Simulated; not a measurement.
## Sn3Te and its competing phases

These are results of an electronic-structure code, DFT PBE, scalar-relativistic, plane waves, PAW, not measurements. All cells share a 420 eV cutoff and Γ-centred k meshes spaced at most about 0.3 Å⁻¹ (about 0.25 or finer for metals, 2π included). No spin polarisation.

The zero of energy is the elements' standard structures at the same level; no fitted shifts are applied. The references include grey tin.

Temperature and zero-point effects are left out. Spin–orbit coupling, which can matter for Te, is left out. The reference form of Te is held partly by dispersion forces, which this level lacks.

The competitors are the elements and 3 reference phases of this chemical system (from databases or known types: Sn3Te, SnTe, SnTe3), relaxed at the same level; other known phases may be missing.

The candidate was reached from: random cell.

```
Sn Te
1.0
    -3.12843    3.12843    3.12843
     3.12843   -3.12843    3.12843
     3.12843    3.12843   -3.12843
Sn Te
3 1
Direct
  0.00000 0.50000 0.50000
  0.50000 0.00000 0.50000
  0.50000 0.50000 0.00000
  0.00000 0.00000 0.00000
```

The lowest competing mixture at this composition:

```json
{"phase": "Sn", "space group": "-", "source": "element", "share of atoms": "0.5000", "ΔE_f (eV/atom)": "0.000"}
{"phase": "SnTe", "space group": "Fm-3m (No. 225)", "source": "Materials Project", "share of atoms": "0.5000", "ΔE_f (eV/atom)": "-0.288"}
```

Question: What are the hull's energy here, the candidate's formation energy and its margin?

Answer: The hull lies at -0.144 eV/atom, the weighted sum of the last column. The candidate has -0.076 eV/atom, which is 68 meV/atom above it. The candidate matches no cell in the subsets of the Crystallography Open Database and the Materials Project at hand. It is metastable at best. Checks: no imaginary mode at Γ (other wave vectors untested).
